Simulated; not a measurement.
ZrO₂ in space group Pnma (No. 62; Zr on 4c, O on 4c, O on 4c) at seven volumes, the unnamed program at the LDA level (PAW), shape and atoms relaxed at each. One row is withheld.

| V (Å³/atom) | P (GPa) | gap on the k-mesh (eV) |
|---|---|---|
| 10.450 | 19.81 | 4.29 |
| 10.795 | 12.35 | 4.28 |
| 11.140 | ? | ? |
| 11.484 | -0.02 | 4.17 |
| 11.829 | -4.85 | 4.12 |
| 12.173 | -8.94 | 4.08 |
| 12.518 | -12.35 | 4.02 |

Question: Fit the shown pressures and predict the withheld one.

Answer: Third-order Birch–Murnaghan: P = (3/2)B₀(x^(7/2) − x^(5/2))[1 + (3/4)(B′ − 4)(x − 1)] with x = (V₀/V)^(2/3). Least squares on the six rows gives V₀ = 11.485 Å³/atom, B₀ = 172.7 GPa, B′ = 4.19. At V = 11.140, x = 1.0205 and P = 5.62 GPa. The run itself gave 5.68 GPa.

Question: Do the same for the gap.

Answer: A parabola in y = ln(V/V₀) gives E_g = 4.18 + (-1.6)y + (-3)y² eV; at y = -0.0305 that is 4.22 eV. The run gave 4.23 eV.

The first step of the workflow began from a Materials Project structure, measured or hypothetical; the Crystallography Open Database copy checked does not list it. It is not the phase usual at ambient conditions (space group No. 14). Symmetry was held in the LDA relaxation; its stability against distortions is not shown here. The run is not spin-polarised. Spin–orbit coupling is left out wherever it is not named.

Potentials: the later of the program's two PAW sets.
